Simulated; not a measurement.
Given:

ZrIr:
```cif
data_Ir2Zr2
_chemical_formula_sum 'Zr2 Ir2'
_space_group_name_H-M_alt 'P 1'
_space_group_IT_number 1
_cell_length_a 5.30827
_cell_length_b 5.30827
_cell_length_c 4.46395
_cell_angle_alpha 90.000
_cell_angle_beta 90.000
_cell_angle_gamma 145.575
loop_
_space_group_symop_operation_xyz
  'x, y, z'
loop_
_atom_site_label
_atom_site_type_symbol
_atom_site_fract_x
_atom_site_fract_y
_atom_site_fract_z
_atom_site_occupancy
Zr1 Zr 0.64329 0.35671 0.25000 1
Ir1 Ir 0.90848 0.09152 0.25000 1
Zr2 Zr 0.35671 0.64329 0.75000 1
Ir2 Ir 0.09152 0.90848 0.75000 1
```

This is the PBEsol-relaxed structure.

### Question
All from DFT-PBEsol with PAW potentials, unless another level is named. Estimate the density of states at the Fermi level.

### Answer
0.62 states/eV per atom (mean over ±0.08 eV).

### Question
Predict the formation energy from the elements (no fitted shifts).

### Answer
-0.83 eV/atom.

Space group Cmcm. The start of the workflow was typed in or built on a structure type; the Crystallography Open Database copy checked does not list it. COD files the formula under space group No. 221, so this cell is another polymorph or a model. Its standing as an ambient phase is unchecked. The cell was relaxed with PBEsol under the symmetry of its start; whether a distortion lowers the energy is not shown. The run is not spin-polarised. The references are the lowest solids computed at this level, not always the standard phases. Spin–orbit coupling is left out wherever it is not named.

Potentials: the earlier of the program's two PAW sets. The files were generated under PBE; for other functionals the program regenerates the frozen cores, and for LDA and PBEsol the local potential too.
